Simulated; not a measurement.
# PaTe in the rocksalt structure

Computed with an electronic-structure code (plane waves, PAW, 420 eV cutoff): LDA, scalar-relativistic, collinear spin, Γ-centred 10×10×10 mesh, 0.05 eV Gaussian smearing; PAW files: the program's generated set soft_2.

```cif
data_structure
_symmetry_space_group_name_H-M 'Fm-3m'
_symmetry_Int_Tables_number 225
_cell_length_a 6.1112
_cell_length_b 6.1112
_cell_length_c 6.1112
_cell_angle_alpha 90.000
_cell_angle_beta 90.000
_cell_angle_gamma 90.000
_cell_volume 228.23
loop_
_atom_site_label
_atom_site_type_symbol
_atom_site_symmetry_multiplicity
_atom_site_Wyckoff_symbol
_atom_site_fract_x
_atom_site_fract_y
_atom_site_fract_z
_atom_site_occupancy
Pa1 Pa 4 b 0.50000 0.00000 0.00000 1
Te1 Te 4 a 0.00000 0.00000 0.00000 1
```

The cell was built from a prototype; rock salt is the usual structure of such lanthanide and actinide compounds.

Magnetic state: non-magnetic, site spin moments none.

The pressure at this geometry is -4.5 GPa.

Task: Which orbitals carry the states at the Fermi level, and how many states are there?

Result: Within 0.1 eV of it: Pa 5f 86 %, Pa 6d 13 % (shares among the projected shells; no valence p shell of Pa is among them). The Fermi level sits on a steep edge: the density of states is 3.9, 7.0 and 12.0 states/eV per cell at −0.1, 0 and +0.1 eV.

Density of states (tetrahedra, averaged over 0.5 eV; states/eV per cell of 2 atoms; energy in eV from the Fermi level; projections on Löwdin-orthogonalised atomic orbitals, summed over sites):

```csv
E,total,Pa 5f down,Pa 5f up,Te 5p,Pa 6d up,Pa 6d down
-5.60,1.2,0.0,0.0,0.6,0.1,0.1
-5.10,1.4,0.0,0.0,0.8,0.2,0.2
-4.60,1.3,0.0,0.0,0.7,0.2,0.2
-4.10,3.4,0.1,0.1,2.1,0.5,0.5
-3.60,3.5,0.1,0.1,2.2,0.4,0.4
-3.10,0.9,0.1,0.1,0.6,0.1,0.1
-2.60,0.0,0.0,0.0,0.0,0.0,0.0
-2.10,0.2,0.0,0.0,0.0,0.1,0.1
-1.60,0.5,0.0,0.0,0.0,0.2,0.2
-1.10,1.1,0.2,0.2,0.1,0.3,0.3
-0.60,1.9,0.5,0.5,0.1,0.4,0.4
-0.10,5.5,2.2,2.2,0.0,0.5,0.5
0.40,11.7,5.4,5.4,0.0,0.4,0.4
0.90,7.5,3.5,3.5,0.1,0.2,0.2
1.40,2.5,0.7,0.7,0.2,0.4,0.4
1.90,2.7,0.4,0.4,0.2,0.7,0.7
```

The calculation's cell holds 29 valence electrons, an odd number. Without magnetic order each band takes two, so one stays part-filled and the crystal must be a metal. (Only strong correlation, outside this picture, could make a Mott insulator of it.)

No spin–orbit coupling, a notable omission for heavy elements. The run wasn't fully tested for a lower electronic state. The starting moments died out; a magnetic state reached from other starts isn't excluded.

Time and hardware: the run behind this (2 atoms in its input, 2 SCF iterations) took 4.3 s of wall time on 4 threads (processor not recorded). The program was a development build.
